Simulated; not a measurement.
Input:

Input:
```yaml
crystal:
  lattice:
    - [0.0, 2.2349209884, 2.2349209884]
    - [2.2349209884, 0.0, 2.2349209884]
    - [2.2349209884, 2.2349209884, 0.0]
  atoms:
    - { symbol: B, position: [0.0, 0.0, 0.0] }
    - { symbol: W, position: [0.5, 0.5, 0.5] }
kpoints:
  mp_grid: { grid: [12, 12, 12] }
  band_path:
    path:
      - [[0.0, 0.0, 0.0], [0.5, 0.0, 0.5], [0.625, 0.25, 0.625]]  # Γ-X-U
      - [[0.375, 0.375, 0.75], [0.0, 0.0, 0.0], [0.5, 0.5, 0.5], [0.5, 0.25, 0.75], [0.5, 0.0, 0.5]]  # K-Γ-L-W-X
    npoints: 12
basis: { xc_grid: 2 }
hamiltonian:
  xc: pbe
  pseudopotentials: { paw: { folder: ./paw }, kind: paw_fr }
magnetization: { noncollinear: true, spin_orbit: true }
scf:
  n_extra_bands: 13
  convergence: { dr2_threshold: 0.0000000001 }
  occupations: { method: gaussian, width: 0.05 }
output: { eigenvalues: true }
```

Output (shortened):

```
Pseudopotential: B, paw, valence charge 3
Pseudopotential: W, paw, valence charge 14
Functional definition: PBE
non-collinear run that drives no moment, with spin-orbit …
Crystal: 2 atoms, lattice volume = 22.326 Å³
Basis set: ecut = 420 eV, 411 PW (Γ), exchange–correlation on 48×48×48 points (8 copies of the dense FFT grid, shifted against one another)
Bands: 30, of which v1, the nominal top of the filled ones, is band 17 counted from 1 (16 counted from 0)
Symmetry: 48 space group operations + 48 with time reversal
k-points: 72 of 1728
Projection manifold: j_resolved (fully-relativistic pseudo-atomic orbitals)
SCF iter   1: F=—  HF=-10568.414892 eV  |F-HF|=—  |Δ(HF+E_count)|=         —  Δρ=1.36e-1  dr2=6.15e0  dr2_m=0.00e0 (ungated)  ethr=3.10e-3  |M|=0.00e0 ∫|m|=0.00e0 μB  |m|>n=0.0e0 m-floor=0.0e0 τ_xc=0.0e0  β_m=0.30  ⟨swp⟩=5.8  Hψ=5285  notcnv=0  defer=38
preconditioner: auto → none
SCF iter   2: F=—  HF=-10567.311278 eV  |F-HF|=—  |Δ(HF+E_count)|=    1.10e0  Δρ=8.10e-2  dr2=2.15e0  dr2_m=0.00e0 (ungated)  ethr=3.10e-3  |M|=0.00e0 ∫|m|=0.00e0 μB  |m|>n=0.0e0 m-floor=0.0e0 τ_xc=0.0e0  β_m=0.52  ⟨swp⟩=2.5  Hψ=1858  notcnv=0  defer=428
SCF iter   3: F=—  HF=-10566.752062 eV  |F-HF|=—  |Δ(HF+E_count)|=   5.59e-1  Δρ=8.50e-3  dr2=7.73e-3  dr2_m=0.00e0 (ungated)  ethr=3.10e-3  |M|=0.00e0 ∫|m|=0.00e0 μB  |m|>n=0.0e0 m-floor=0.0e0 τ_xc=0.0e0  β_m=0.64  ⟨swp⟩=2.5  Hψ=1546  notcnv=0  defer=428
SCF iter   4: F=—  HF=-10566.751697 eV  |F-HF|=—  |Δ(HF+E_count)|=   3.65e-4  Δρ=3.02e-3  dr2=2.19e-3  dr2_m=0.00e0 (ungated)  ethr=4.54e-5  |M|=0.00e0 ∫|m|=0.00e0 μB  |m|>n=0.0e0 m-floor=0.0e0 τ_xc=0.0e0  β_m=0.62  ⟨swp⟩=2.8  Hψ=2090  notcnv=0  defer=446
SCF iter   5: F=—  HF=-10566.751228 eV  |F-HF|=—  |Δ(HF+E_count)|=   4.68e-4  Δρ=5.99e-4  dr2=8.00e-5  dr2_m=0.00e0 (ungated)  ethr=1.29e-5  |M|=0.00e0 ∫|m|=0.00e0 μB  |m|>n=0.0e0 m-floor=0.0e0 τ_xc=0.0e0  β_m=0.81  ⟨swp⟩=2.5  Hψ=1223  notcnv=0  defer=446
SCF iter   6: F=—  HF=-10566.751208 eV  |F-HF|=—  |Δ(HF+E_count)|=   1.97e-5  Δρ=3.95e-5  dr2=2.31e-7  dr2_m=0.00e0 (ungated)  ethr=4.70e-7  |M|=0.00e0 ∫|m|=0.00e0 μB  |m|>n=0.0e0 m-floor=0.0e0 τ_xc=0.0e0  β_m=0.90  ⟨swp⟩=2.5  Hψ=1373  notcnv=0  defer=446
SCF iter   7: F=—  HF=-10566.751209 eV  |F-HF|=—  |Δ(HF+E_count)|=   1.38e-7  Δρ=3.96e-6  dr2=1.99e-9  dr2_m=0.00e0 (ungated)  ethr=1.36e-9  |M|=0.00e0 ∫|m|=0.00e0 μB  |m|>n=0.0e0 m-floor=0.0e0 τ_xc=0.0e0  β_m=0.85  ⟨swp⟩=2.2  Hψ=1355  notcnv=0  defer=446
SCF iter   8: F=-10566.751209 eV  HF=-10566.751209 eV  |F-HF|=1.27e-11  |Δ(HF+E_count)|=  5.11e-10  Δρ=2.96e-7  dr2=1.51e-11  dr2_m=0.00e0 (ungated)  ethr=1.00e-12  |M|=0.00e0 ∫|m|=0.00e0 μB  |m|>n=0.0e0 m-floor=0.0e0 τ_xc=0.0e0  ⟨swp⟩=8.2  Hψ=4207  notcnv=0
SCF 1 converged in 8 iterations: F = -10566.751209 eV  dr2 = 1.51e-11
NSCF: frozen V_eff on 74 k-points
SCF converged after 8 iterations
Magnetization: |M| = 0.0000 μB,  M = (+0.0000, +0.0000, +0.0000) μB
Absolute magnetization: 0.0000 μB (∫|m|)
  site 0: m = (+0.0000, +0.0000, +0.0000) μB, |m| = 0.0000 μB  (R = 0.92 Å)
  site 1: m = (+0.0000, +0.0000, +0.0000) μB, |m| = 0.0000 μB  (R = 0.92 Å)
Free energy (F): -10566.751209 eV
Harris-Foulkes:  -10566.751209 eV  (|F-HF|=1.27e-11)
Internal energy: -10566.749856 eV  (E = F + TS)
E sigma→0 (E₀):  -10566.750532 eV
Entropy (-TS):   -0.001353 eV (-0.676 meV/atom)
Fermi energy:    19.579581 eV
--- Per-component energies (eV) ---
  E_band       = -98.483733
  E_kinetic    = 470.291279
  E_local      = -641.519072  (includes V_loc(G=0)·N_el)
  E_nonlocal   = -20.554576
  E_hartree    = 263.587475
  E_xc         = -300.514147
  E_vxc        = -270.007037  (∫ρ·V_xc dr)
  E_paw        = -8676.652473  (= ΣΔE_a)
  E_vpaw       = -163.869322  (= ΣTr[D̂ρ^β])
  E_aug_tail   = 0.000154  (compensation charges beyond the density's cutoff)
  E_ewald      = -1661.388496
  E_smearing   = -0.001353  (= −TS)
  E_closure    =  0.000000  (closes the sum)
  Σ components = -10566.751209   (vs F -10566.751209, Δ=0.00e0)
  [band-id]    e_kinetic+e_local+e_nonlocal+2·e_hartree+e_vxc+e_vpaw+e_augmentation_tail = -98.483624   (vs E_band -98.483733, Δ=1.10e-4)
--- Band table (eV; the first three rows and the last of 72) ---
  k-point 0: bands = ["-54.9527", "-54.9527", "-26.2654", "-26.2654", "-16.3978", "-16.3978", "-16.3978", "-16.3978", "6.9444", "6.9444", "17.3772", "17.3772", "17.3772", "17.3772", "17.8387", "17.8387", "19.2653", "19.2653", "19.2653", "19.2653", "21.6093", …
  k-point 1: bands = ["-54.9508", "-54.9508", "-26.2725", "-26.2725", "-16.4276", "-16.4276", "-16.4026", "-16.4026", "7.1431", "7.1431", "17.1259", "17.1259", "17.3251", "17.3251", "17.7977", "17.7977", "18.6177", "18.6177", "18.8081", "18.8081", "21.8567", …
  k-point 2: bands = ["-54.9456", "-54.9456", "-26.2920", "-26.2920", "-16.5075", "-16.5075", "-16.4153", "-16.4153", "7.7149", "7.7149", "16.3312", "16.3312", "16.7866", "16.7866", "17.1706", "17.1706", "18.5217", "18.5217", "18.7285", "18.7285", "21.9672", …
  k-point 71: bands = ["-54.9150", "-54.9150", "-26.4065", "-26.4065", "-16.7848", "-16.7848", "-16.6736", "-16.6736", "11.1030", "11.1030", "14.6918", "14.6918", "15.0180", "15.0180", "15.2713", "15.2713", "21.5650", "21.5650", "21.7444", "21.7444", …
```

Cost: about 8 core-seconds (a rough figure) on shared cores.

Space group Fm-3m (rock salt). The start of the workflow was typed in or built on a structure type; neither database checked (COD, Materials Project) lists it. COD files the formula under space group No. 141. Its standing as an ambient phase is unchecked. Symmetry was held in the PBE relaxation; its stability against distortions is not shown here. The run is not spin-polarised. The volume moved by -18 % from the start of the relaxation.

Potentials: the earlier of the program's two PAW sets.

The program is a plane-wave DFT code.
